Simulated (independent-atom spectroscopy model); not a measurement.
Calculated by the mixture rule from the Elam, Ravel and Sieber tables (narrow beam).

Task: What fraction of a narrow beam of 122.1 keV photons passes 0.43 mm of YThRe₄ (density 15.197 g/cm³)?

Result: The formula mass is 1066 g/mol (xraylib weights).

```tsv
element	atoms	mass fraction	μ/ρ (cm²/g)	product
Y	1	0.0834	0.5605	0.04675
Th	1	0.2177	4.094	0.8912
Re	4	0.6989	2.758	1.928
```

The sum is μ/ρ = 2.866 cm²/g, so μ = 43.55 cm⁻¹ and the transmission is exp(−μt) = 0.154.
